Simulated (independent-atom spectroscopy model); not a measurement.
# X-ray reflectivity of W / SrTiO₃

Calculated: specular X-ray reflectivity by Parratt recursion with Névot-Croce roughness and Henke factors; no beam divergence or background; θ is the grazing angle of incidence, not 2θ. Photon energy 6930.3 eV; layers from the top.

```
 layer  density (g/cm³)  thickness (nm)  roughness of its top (nm)
     W             18.6            26.4                       0.95
SrTiO₃             5.12       substrate                       0.64
```

(θ (°), log₁₀ R): (0.090, -0.01), (0.130, -0.02), (0.170, -0.03), (0.210, -0.04), (0.250, -0.04), (0.290, -0.05), (0.330, -0.06), (0.370, -0.07), (0.410, -0.09), (0.450, -0.10), (0.490, -0.12), (0.530, -0.15), (0.570, -0.20), (0.610, -0.31), (0.650, -0.58), (0.690, -0.80), (0.730, -1.20), (0.770, -1.29), (0.810, -1.36), (0.850, -1.91), (0.890, -1.84), (0.930, -1.73), (0.970, -2.14), (1.010, -2.69), (1.050, -2.22), (1.090, -2.22), (1.130, -2.75), (1.170, -3.34), (1.210, -2.68), (1.250, -2.64), (1.290, -3.12), (1.330, -4.31), (1.370, -3.21), (1.410, -3.03), (1.450, -3.35), (1.490, -4.70), (1.530, -3.91), (1.570, -3.47), (1.610, -3.58), (1.650, -4.27)

The reflectivity stays below one half from 0.61° on. Away from its ends the grid shows 5 minima deeper than 0.02 in log₁₀ R, and log₁₀ R is -4.3 at 1.65°.
